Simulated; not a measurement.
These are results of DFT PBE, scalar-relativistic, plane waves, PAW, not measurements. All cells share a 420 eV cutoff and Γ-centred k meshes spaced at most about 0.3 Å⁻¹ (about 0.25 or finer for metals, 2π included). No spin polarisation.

These are static total energies at zero pressure.

Two relaxed structures of CaSi₂Sb₂:

A.

Space group P-3m1 (No. 164). a = 4.997 Å, b = 4.997 Å, c = 5.862 Å, α = 90.00°, β = 90.00°, γ = 120.00°
| atom | site | symmetry | x | y | z |
| --- | --- | --- | --- | --- | --- |
| Ca | 1a | -3m. | 0.0000 | 0.0000 | 0.0000 |
| Si | 2d | 3m. | 0.3333 | 0.6667 | 0.2565 |
| Sb | 2d | 3m. | 0.3333 | 0.6667 | 0.7224 |

B.

Space group I4/mmm (No. 139). a = 5.388 Å, b = 5.388 Å, c = 8.474 Å, α = 90.00°, β = 90.00°, γ = 90.00°
```
atom  site  symmetry       x       y       z
  Ca    2a     4/mmm  0.0000  0.0000  0.0000
  Si    4e       4mm  0.0000  0.0000  0.3548
  Sb    4d      -4m2  0.5000  0.0000  0.2500
```

Task: Which form is favoured at zero pressure, and by what margin per atom?

Result: B is lower, by 91 meV/atom. A has space group P-3m1 (No. 164), 25.4 Å³/atom and no gap on its mesh; B has space group I4/mmm (No. 139), 24.6 Å³/atom and no gap. The shortest distance is 2.73 Å (Si–Sb) in A and 2.46 Å (Si–Si) in B. B holds Si–Si pairs (shortest 2.46 Å); in A the shortest Si–Si distance is 4.06 Å. The denser one is the lower, and pressure would at first widen the difference. In A, around Ca lie 6 Si at 3.25 Å and 6 Sb at 3.31 Å; around Si lie 4 Sb at 2.73–2.89 Å, 1 Sb at 3.13 Å and 3 Ca at 3.25 Å; Sb is surrounded by 4 Si at 2.73–2.89 Å, 1 Si at 3.13 Å and 3 Ca at 3.31 Å. In B, Ca has 2 Si at 3.01 Å and 8 Sb at 3.43 Å; Si is surrounded by 1 Si at 2.46 Å, 4 Sb at 2.84 Å and 1 Ca at 3.01 Å; Sb has 4 Si at 2.84 Å and 4 Ca at 3.43 Å. Both come from invented guesses.

Spin–orbit coupling, which can matter for Sb, is left out. Cells relaxed within their symmetry can be saddle points.
